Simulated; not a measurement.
## Property card for two-dimensional PdSb2

PdSb2:
```yaml
crystal:
  lattice:
    - [6.69342, 0.00000, 0.00000]
    - [0.00000, 6.69342, 0.00000]
    - [0.00000, 0.00000, 26.00000]
  atoms:
    - { symbol: Pd, position: [0.00000, 0.00000, 0.50000] }
    - { symbol: Pd, position: [0.50000, 0.50000, 0.50000] }
    - { symbol: Sb, position: [0.14175, 0.64175, 0.50000] }
    - { symbol: Sb, position: [0.85825, 0.35825, 0.50000] }
    - { symbol: Sb, position: [0.64175, 0.85825, 0.50000] }
    - { symbol: Sb, position: [0.35825, 0.14175, 0.50000] }
```
Free-standing layer in the xy plane with vacuum along z and no interaction between images.

Method: r²SCAN+D4 (plane waves, PAW). Lattice and atoms are relaxed at this level; other levels are named.

Structure:

| Quantity | Value |
|---|---|
| In-plane lattice | a = 6.693 Å |
| Distance between the outermost nuclei | 0.00 Å |

Electronic structure:

| Quantity | Result |
|---|---|
| Band gap | 0.34 eV (direct) |
| Valence-band maximum | at M |
| Conduction-band minimum | at M |
| Ionisation potential (Kohn–Sham) | 5.30 eV |
| Electron affinity (Kohn–Sham) | 4.96 eV |
| Electron effective mass at M, along x or y | band 1: 0.11 mₑ; band 2: 0.11 mₑ (degenerate at M; along the diagonals one band is much heavier, the other lighter) |
| Hole effective mass at M, along x or y | band 1: 0.12 mₑ; band 2: 0.12 mₑ (degenerate at M; along the diagonals one band is nearly flat, the other lighter) |
| Gap with spin–orbit coupling | 0.39 eV (the band order may be inverted) |

Space group P4/mbm (planar pentagonal (Cairo)-type). The layer was typed in or built on a layer type; whether it exists free-standing was not checked. It is flat by the symmetry kept. The r²SCAN+D4 relaxation kept the symmetry of its start; whether a distortion lowers the energy is not shown. The run is not spin-polarised. Scalar-relativistic: spin–orbit coupling is off unless named, which matters more the heavier the elements.

Potentials: the later of the program's two PAW sets.
